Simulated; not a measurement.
P:
Space group I4₁32 (No. 214); a = b = c = 6.0250 Å, α = β = γ = 90.00°

```json
[
 {"atom": "P", "site": "8a", "symmetry": ".32", "x": "0.1250", "y": "0.1250", "z": "0.1250"}
]
```
(The calculation used a cell of 4 atoms; values per cell refer to that cell.)

This is the PBEsol-relaxed structure.

Task: All from plane-wave PAW PBEsol, unless another level is named. Estimate the electronic character.

Result: metallic (no gap).

Task: And the density of states at the Fermi level?

Result: 0.69 states/eV per atom (mean over ±0.08 eV).

Space group I4_132. The start of the workflow was typed in or built on a structure type; neither database checked (COD, Materials Project) lists it. It is not the phase usual at ambient conditions (space group No. 64). The PBEsol relaxation kept the symmetry of its start. At this level the phase is dynamically unstable (imaginary phonons). The volume moved by 30 % from the start of the relaxation.

Potentials: the earlier of the program's two PAW sets. The files were generated under PBE; for other functionals the program regenerates the frozen cores, and for LDA and PBEsol the local potential too.
